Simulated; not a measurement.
Input:

Input:
```yaml
crystal:
  lattice:
    - [4.0199829874, 0.0, 0.0]
    - [-2.0099914937, 3.4814073899, 0.0]
    - [0.0, 0.0, 5.090664801]
  atoms:
    - { symbol: Te, position: [0.3333333333, 0.6666666667, 0.2632827213] }
    - { symbol: Te, position: [0.6666666667, 0.3333333333, 0.7367172787] }
    - { symbol: Pt, position: [0.0, 0.0, 0.0] }
kpoints:
  mp_grid: { grid: [17, 17, 12] }
hamiltonian:
  xc: lda
  pseudopotentials: { kind: paw }
scf:
  occupations: { method: fermi_dirac, width: 0.1 }
elastic: { mode: relaxed_ion, stencil: two_point, amplitude: 0.005, f_tol: 0.0005 }
```

Output (shortened):

```
Pseudopotential: Te, paw, valence charge 16
Pseudopotential: Pt, paw, valence charge 18
Functional definition: SPW92
Crystal: 3 atoms, lattice volume = 71.245 Å³
Basis set: ecut = 420 eV, 1397 PW (Γ)
Bands: 30, of which v1, the nominal top of the filled ones, is band 25 counted from 1 (24 counted from 0)
Symmetry: 12 space group operations
Space group: P-3m1 (ITA 164), of the structure as read, at distance tolerance 4.1e-5 Å
k-points: 351 of 3468
the search or the solves at the SCF's close seem to have found levels that the self-consistency loop had missed (the run counts 1) …
SCF 1 converged in 13 iterations: F = -25900.656823 eV  dr2 = 2.06e-14
relax step   1: F+E_penalty+E_count = -25900.65682303 eV  Δ(F+E_penalty+E_count) = +0.000e0 eV  max|allowed force component| = 4.791e-3 eV/Å  Δτ_max = 0.0000 Å  (13 SCF iters, accepted)
Crystal: 3 atoms, lattice volume = 71.245 Å³
SCF 2 converged in 13 iterations: F = -25900.656799 eV  dr2 = 9.44e-14
relax step   2: F+E_penalty+E_count = -25900.65679936 eV  Δ(F+E_penalty+E_count) = +2.367e-5 eV  max|allowed force component| = 1.726e-2 eV/Å  Δτ_max = 0.0019 Å  (13 SCF iters, rejected (line search))
Crystal: 3 atoms, lattice volume = 71.245 Å³
SCF 3 converged in 9 iterations: F = -25900.656825 eV  dr2 = 8.71e-14
relax step   3: F+E_penalty+E_count = -25900.65682500 eV  Δ(F+E_penalty+E_count) = -1.970e-6 eV  max|allowed force component| = 6.360e-6 eV/Å  Δτ_max = 0.0004 Å  (9 SCF iters, accepted)
Crystal: 3 atoms, lattice volume = 71.245 Å³
SCF 4 converged in 10 iterations: F = -25900.656825 eV  dr2 = 4.31e-17
Crystal: 3 atoms, lattice volume = 70.889 Å³
Symmetry: 4 space group operations
k-points: 927 of 3468
SCF 5 converged in 13 iterations: F = -25900.655642 eV  dr2 = 1.57e-14
relax step   1: F+E_penalty+E_count = -25900.65564199 eV  Δ(F+E_penalty+E_count) = +0.000e0 eV  max|allowed force component| = 4.660e-2 eV/Å  Δτ_max = 0.0000 Å  (13 SCF iters, accepted)
Crystal: 3 atoms, lattice volume = 70.889 Å³
SCF 6 converged in 10 iterations: F = -25900.655851 eV  dr2 = 7.86e-14
relax step   2: F+E_penalty+E_count = -25900.65585075 eV  Δ(F+E_penalty+E_count) = -2.088e-4 eV  max|allowed force component| = 1.011e-2 eV/Å  Δτ_max = 0.0041 Å  (10 SCF iters, accepted)
Crystal: 3 atoms, lattice volume = 70.889 Å³
SCF 7 converged in 8 iterations: F = -25900.655862 eV  dr2 = 4.76e-14
relax step   3: F+E_penalty+E_count = -25900.65586190 eV  Δ(F+E_penalty+E_count) = -1.115e-5 eV  max|allowed force component| = 6.348e-3 eV/Å  Δτ_max = 0.0007 Å  (8 SCF iters, accepted)
Crystal: 3 atoms, lattice volume = 70.889 Å³
SCF 8 converged in 9 iterations: F = -25900.655869 eV  dr2 = 1.77e-14
relax step   4: F+E_penalty+E_count = -25900.65586946 eV  Δ(F+E_penalty+E_count) = -7.563e-6 eV  max|allowed force component| = 8.070e-5 eV/Å  Δτ_max = 0.0012 Å  (9 SCF iters, accepted)
Crystal: 3 atoms, lattice volume = 70.889 Å³
SCF 9 converged in 2 iterations: F = -25900.655869 eV  dr2 = 1.07e-14
Crystal: 3 atoms, lattice volume = 71.601 Å³
SCF 10 converged in 13 iterations: F = -25900.655641 eV  dr2 = 1.55e-14
relax step   1: F+E_penalty+E_count = -25900.65564102 eV  Δ(F+E_penalty+E_count) = +0.000e0 eV  max|allowed force component| = 4.471e-2 eV/Å  Δτ_max = 0.0000 Å  (13 SCF iters, accepted)
Crystal: 3 atoms, lattice volume = 71.601 Å³
SCF 11 converged in 10 iterations: F = -25900.655854 eV  dr2 = 3.44e-14
relax step   2: F+E_penalty+E_count = -25900.65585432 eV  Δ(F+E_penalty+E_count) = -2.133e-4 eV  max|allowed force component| = 3.171e-3 eV/Å  Δτ_max = 0.0044 Å  (10 SCF iters, accepted)
Crystal: 3 atoms, lattice volume = 71.601 Å³
SCF 12 converged in 8 iterations: F = -25900.655855 eV  dr2 = 3.24e-14
relax step   3: F+E_penalty+E_count = -25900.65585527 eV  Δ(F+E_penalty+E_count) = -9.564e-7 eV  max|allowed force component| = 1.708e-5 eV/Å  Δτ_max = 0.0003 Å  (8 SCF iters, accepted)
Crystal: 3 atoms, lattice volume = 71.601 Å³
SCF 13 converged in 2 iterations: F = -25900.655855 eV  dr2 = 1.70e-14
Crystal: 3 atoms, lattice volume = 70.889 Å³
SCF 14 converged in 13 iterations: F = -25900.655988 eV  dr2 = 4.89e-15
relax step   1: F+E_penalty+E_count = -25900.65598844 eV  Δ(F+E_penalty+E_count) = +0.000e0 eV  max|allowed force component| = 5.178e-2 eV/Å  Δτ_max = 0.0000 Å  (13 SCF iters, accepted)
Crystal: 3 atoms, lattice volume = 70.889 Å³
SCF 15 converged in 11 iterations: F = -25900.656214 eV  dr2 = 1.25e-15
relax step   2: F+E_penalty+E_count = -25900.65621399 eV  Δ(F+E_penalty+E_count) = -2.256e-4 eV  max|allowed force component| = 9.800e-4 eV/Å  Δτ_max = 0.0044 Å  (11 SCF iters, accepted)
Crystal: 3 atoms, lattice volume = 70.889 Å³
SCF 16 converged in 7 iterations: F = -25900.656214 eV  dr2 = 2.88e-14
relax step   3: F+E_penalty+E_count = -25900.65621407 eV  Δ(F+E_penalty+E_count) = -8.122e-8 eV  max|allowed force component| = 3.641e-6 eV/Å  Δτ_max = 0.0001 Å  (7 SCF iters, accepted)
Crystal: 3 atoms, lattice volume = 70.889 Å³
SCF 17 converged in 2 iterations: F = -25900.656214 eV  dr2 = 1.61e-14
Crystal: 3 atoms, lattice volume = 71.601 Å³
Basis set: ecut = 420 eV, 1409 PW (Γ)
SCF 18 converged in 13 iterations: F = -25900.656356 eV  dr2 = 7.64e-15
relax step   1: F+E_penalty+E_count = -25900.65635645 eV  Δ(F+E_penalty+E_count) = +0.000e0 eV  max|allowed force component| = 5.164e-2 eV/Å  Δτ_max = 0.0000 Å  (13 SCF iters, accepted)
Crystal: 3 atoms, lattice volume = 71.601 Å³
SCF 19 converged in 10 iterations: F = -25900.656590 eV  dr2 = 9.95e-14
relax step   2: F+E_penalty+E_count = -25900.65658991 eV  Δ(F+E_penalty+E_count) = -2.335e-4 eV  max|allowed force component| = 1.756e-3 eV/Å  Δτ_max = 0.0044 Å  (10 SCF iters, accepted)
Crystal: 3 atoms, lattice volume = 71.601 Å³
SCF 20 converged in 8 iterations: F = -25900.656590 eV  dr2 = 1.04e-14
relax step   3: F+E_penalty+E_count = -25900.65659018 eV  Δ(F+E_penalty+E_count) = -2.689e-7 eV  max|allowed force component| = 7.346e-6 eV/Å  Δτ_max = 0.0002 Å  (8 SCF iters, accepted)
Crystal: 3 atoms, lattice volume = 71.601 Å³
SCF 21 converged in 2 iterations: F = -25900.656590 eV  dr2 = 5.32e-15
Crystal: 3 atoms, lattice volume = 71.244 Å³
Basis set: ecut = 420 eV, 1399 PW (Γ)
SCF 22 converged in 12 iterations: F = -25900.656414 eV  dr2 = 8.70e-15
relax step   1: F+E_penalty+E_count = -25900.65641402 eV  Δ(F+E_penalty+E_count) = +0.000e0 eV  max|allowed force component| = 3.042e-2 eV/Å  Δτ_max = 0.0000 Å  (12 SCF iters, accepted)
Crystal: 3 atoms, lattice volume = 71.244 Å³
SCF 23 converged in 9 iterations: F = -25900.656506 eV  dr2 = 1.04e-14
relax step   2: F+E_penalty+E_count = -25900.65650606 eV  Δ(F+E_penalty+E_count) = -9.204e-5 eV  max|allowed force component| = 2.019e-2 eV/Å  Δτ_max = 0.0018 Å  (9 SCF iters, accepted)
Crystal: 3 atoms, lattice volume = 71.244 Å³
SCF 24 converged in 9 iterations: F = -25900.656579 eV  dr2 = 9.81e-14
relax step   3: F+E_penalty+E_count = -25900.65657851 eV  Δ(F+E_penalty+E_count) = -7.246e-5 eV  max|allowed force component| = 2.473e-3 eV/Å  Δτ_max = 0.0036 Å  (9 SCF iters, accepted)
Crystal: 3 atoms, lattice volume = 71.244 Å³
SCF 25 converged in 8 iterations: F = -25900.656579 eV  dr2 = 2.45e-14
relax step   4: F+E_penalty+E_count = -25900.65657905 eV  Δ(F+E_penalty+E_count) = -5.392e-7 eV  max|allowed force component| = 1.189e-5 eV/Å  Δτ_max = 0.0002 Å  (8 SCF iters, accepted)
Crystal: 3 atoms, lattice volume = 71.244 Å³
SCF 26 converged in 2 iterations: F = -25900.656579 eV  dr2 = 1.35e-14
Crystal: 3 atoms, lattice volume = 71.244 Å³
SCF 27 converged in 12 iterations: F = -25900.656419 eV  dr2 = 9.62e-15
relax step   1: F+E_penalty+E_count = -25900.65641918 eV  Δ(F+E_penalty+E_count) = +0.000e0 eV  max|allowed force component| = 2.977e-2 eV/Å  Δτ_max = 0.0000 Å  (12 SCF iters, accepted)
Crystal: 3 atoms, lattice volume = 71.244 Å³
SCF 28 converged in 9 iterations: F = -25900.656583 eV  dr2 = 9.92e-14
relax step   2: F+E_penalty+E_count = -25900.65658255 eV  Δ(F+E_penalty+E_count) = -1.634e-4 eV  max|allowed force component| = 1.145e-3 eV/Å  Δτ_max = 0.0053 Å  (9 SCF iters, accepted)
Crystal: 3 atoms, lattice volume = 71.244 Å³
SCF 29 converged in 7 iterations: F = -25900.656583 eV  dr2 = 9.91e-14
relax step   3: F+E_penalty+E_count = -25900.65658277 eV  Δ(F+E_penalty+E_count) = -2.142e-7 eV  max|allowed force component| = 1.312e-5 eV/Å  Δτ_max = 0.0002 Å  (7 SCF iters, accepted)
Crystal: 3 atoms, lattice volume = 71.244 Å³
SCF 30 converged in 2 iterations: F = -25900.656583 eV  dr2 = 5.46e-14
SCF converged after 10 iterations
Stability not checked: this state was not tested for a lower state beside it, because too few of the mixer's solves of this state at the end of the SCF gave a …
Free energy (F): -25900.656825 eV
Harris-Foulkes:  -25900.656825 eV  (|F-HF|=3.64e-12)
Internal energy: -25900.617072 eV  (E = F + TS)
E sigma→0 (E₀):  -25900.636948 eV
Entropy (-TS):   -0.039753 eV (-13.251 meV/atom)
Fermi energy:    14.001205 eV
--- Per-component energies (eV) ---
  E_band       = -686.973087
  E_kinetic    = 1006.072699
  E_local      = -4355.249428  (includes V_loc(G=0)·N_el)
  E_nonlocal   = -402.999013
  E_hartree    = 2321.125741
  E_xc         = -510.465780
  E_vxc        = -515.588315  (∫ρ·V_xc dr)
  E_paw        = -18198.558258  (= ΣΔE_a)
  E_vpaw       = -1061.460328  (= ΣTr[D̂ρ^β])
  E_aug_tail   = -0.000182  (compensation charges beyond the density's cutoff)
  E_ewald      = -5762.364042
  E_core_change = 1.821192  (= ΣΔE_core)
  E_smearing   = -0.039753  (= −TS)
  E_closure    = 0.000000  (closes the sum)
  Σ components = -25900.656825   (vs F -25900.656825, Δ=0.00e0)
--- Forces (eV/Å), atoms counted from 1 ---
  atom   1  Te     0.00000000     0.00000000    -0.00000636
  atom   2  Te     0.00000000     0.00000000     0.00000636
  atom   3  Pt     0.00000000     0.00000000     0.00000000
  max |Σ_I F_I| component: 0.0 eV/Å
--- Stress (GPa, compression-positive) ---
       -0.006678       0.000000       0.000000
        0.000000      -0.006678       0.000000
        0.000000       0.000000       0.079960
  P = ⅓ Tr σ = 0.0222 GPa (0.222 kbar)
--- Band table (eV; the first three rows and the last of 351) ---
  k-point 0: bands = ["-85.2552", "-39.4223", "-39.4223", "-39.3278", "-23.4584", "-23.4584", "-23.4417", "-23.4349", "-23.4341", "-23.4341", "-23.4334", "-23.4334", "-23.4262", "-23.4262", "-0.2883", "3.3653", "7.1191", "8.1795", "8.1795", "10.2060", …
  k-point 1: bands = ["-85.2552", "-39.4223", "-39.4223", "-39.3278", "-23.4581", "-23.4581", "-23.4417", "-23.4350", "-23.4350", "-23.4350", "-23.4327", "-23.4327", "-23.4262", "-23.4262", "-0.2527", "3.2269", "7.2855", "8.1868", "8.1868", "10.2026", …
  k-point 2: bands = ["-85.2552", "-39.4223", "-39.4223", "-39.3278", "-23.4572", "-23.4572", "-23.4416", "-23.4365", "-23.4365", "-23.4351", "-23.4323", "-23.4323", "-23.4261", "-23.4261", "-0.1467", "2.8762", "7.7151", "8.2068", "8.2068", "10.1938", …
  k-point 350: bands = ["-85.2551", "-39.4249", "-39.4245", "-39.3275", "-23.4500", "-23.4491", "-23.4481", "-23.4375", "-23.4327", "-23.4327", "-23.4319", "-23.4306", "-23.4293", "-23.4291", "2.0897", "2.1758", "7.6056", "7.7878", "8.2098", "9.5356", …
--- Elastic constants: 3 strain directions × 2 members + reference (group order 12) ---
  dense FFT box of the reference and of every strained cell: 30×30×36
  strains applied: 11, 33, 23; error gains …
  reference relaxed by the batch: 3 steps …
  largest displacement 4.1e-4 Å; the constants are those of the deck's cell at these positions:
  atoms:
    - { symbol: Te, position: [0.3333333333333334, 0.6666666666666669, 0.263363624092387] }
    - { symbol: Te, position: [0.6666666666666669, 0.3333333333333334, 0.7366363759076132] }
    - { symbol: Pt, position: [0.0, 0.0, 0.0] }
  C = ∂σ_k/∂η_j (tension-positive GPa; Voigt order 11 22 33 23 13 12):
       173.482     58.944     45.961    -20.537      0.000      0.000
        58.944    173.482     45.961     20.537      0.000      0.000
        46.056     46.056     76.437      0.000      0.000      0.000
       -20.547     20.547      0.000     44.305      0.000      0.000
         0.000      0.000      0.000      0.000     44.305    -20.547
         0.000      0.000      0.000      0.000    -20.537     57.269
  reference stress σ⁰ (GPa):      0.007      0.007     -0.080      0.000      0.000      0.000
  moduli (Voigt/Reuss/Hill, GPa): K = 80.59/67.24/73.91   G = 47.34/37.94/42.64   E = 107.29   ν = 0.258
  mechanically stable: yes (min eigenvalue of sym C = 29.25 GPa)
  strain η (Voigt 11):  stress-route row diagonal C_11 = 173.48 GPa, energy-path curvature d²(F+E_count+ΔE)/dδ²/Ω₀ = 173.48 GPa
         δ    σ_11 (GPa)             F (eV)   n_scf  n_hpsi   n_pw
    -5.000e-3      -0.8694      -25900.6558695       2  235023   1408   relax 4 steps, max|allowed force component| 8.07e-5 eV/Å
     5.000e-3       0.8654      -25900.6558553       2  237760   1426   relax 3 steps, max|allowed force component| 1.71e-5 eV/Å
  strain η (Voigt 33):  stress-route row diagonal C_33 = 76.44 GPa, energy-path curvature d²(F+E_count+ΔE)/dδ²/Ω₀ = 76.45 GPa
         δ    σ_33 (GPa)             F (eV)   n_scf  n_hpsi   n_pw
    -5.000e-3      -0.4736      -25900.6562141       2   89336   1408   relax 3 steps, max|allowed force component| 3.64e-6 eV/Å
     5.000e-3       0.2907      -25900.6565902       2   88809   1416   relax 3 steps, max|allowed force component| 7.35e-6 eV/Å
  strain η (Voigt 23):  stress-route row diagonal C_44 = 44.30 GPa, energy-path curvature d²(F+E_count+ΔE)/dδ²/Ω₀ = 44.33 GPa
         δ    σ_23 (GPa)             F (eV)   n_scf  n_hpsi   n_pw
    -5.000e-3      -0.2238      -25900.6565791       2  234963   1413   relax 4 steps, max|allowed force component| 1.19e-5 eV/Å
     5.000e-3       0.2193      -25900.6565828       2  242285   1413   relax 3 steps, max|allowed force component| 1.31e-5 eV/Å
```

Cost: about 30 core-minutes (a rough figure) on shared cores.

The cell was relaxed with LDA under the symmetry of its start; of distortions, only those at the zone centre were tested. No spin polarisation was allowed. A crystal of weakly bound layers computed without a dispersion correction: the cell and the soft elastic constants depend strongly on that. As this level gives no gap, shear constants depend on the k-mesh and smearing (Fermi–Dirac, 0.1 eV here). Spin–orbit coupling is left out wherever it is not named.

Potentials: the later of the program's two PAW sets.

The program is a plane-wave DFT code.
